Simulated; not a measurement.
SiO₂:
```
CELL_PARAMETERS angstrom
      4.15498     0.00000     0.00000
      0.00000     4.15498     0.00000
      0.00000     0.00000     2.66136
ATOMIC_POSITIONS crystal
  Si 0.50000 0.50000 0.50000
  Si 0.00000 0.00000 0.00000
  O  0.69443 0.69443 0.00000
  O  0.30557 0.30557 0.00000
  O  0.80557 0.19443 0.50000
  O  0.19443 0.80557 0.50000
```

Cartesian axes are those of the cell as given.

Problem. Give the high-frequency dielectric tensor and the Born effective charge tensors of the independent atoms from DFPT, LDA in a plane-wave PAW code.

Solution. 
ε∞:
```
3.37  0.00  0.00
0.00  3.37  0.00
0.00  0.00  3.55
```
Z* of atom 1 (Si), rows: field, columns: displacement, in e:
```
 3.81  -0.36   0.00
-0.36   3.81   0.00
 0.00   0.00   4.07
```
Z* of atom 3 (O), rows: field, columns: displacement, in e:
```
-1.90  -0.58   0.00
-0.58  -1.90   0.00
 0.00   0.00  -2.04
```

Space group P4_2/mnm (rutile). This is a known high-pressure phase of the composition, computed here at zero pressure and temperature. The LDA relaxation kept the symmetry of its start; whether a distortion lowers the energy is not shown.

Potentials: the earlier of the program's two PAW sets. The files were generated under PBE; for other functionals the program regenerates the frozen cores, and for LDA and PBEsol the local potential too.
